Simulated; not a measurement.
According to PBE in a plane-wave PAW code, Na3Bi in the hexagonal phase (P6_3/mmc; Na on 4f, Na on 2b, Bi on 2c) relaxes to a = 5.477 Å, c = 9.745 Å. Its formation energy from the elements is -0.39 eV/atom, with no fitted shifts.

Electronic character: no gap, with almost no states at the Fermi level (zero-gap or semimetallic).

The first step of the workflow began from a Materials Project structure, measured or hypothetical; the Crystallography Open Database files this formula in space group No. 194, but the cells were not matched. Whether it is the stable phase at ambient conditions was not checked. The PBE relaxation kept the symmetry of its start; its stability against distortions is not shown here. Axis ratios of metals converge slowly with the k-mesh, so a and c are less sure than the volume. The references are the lowest solids computed at this level, not always the standard phases. Spin–orbit coupling is left out wherever it is not named.

Potentials: the later of the program's two PAW sets.
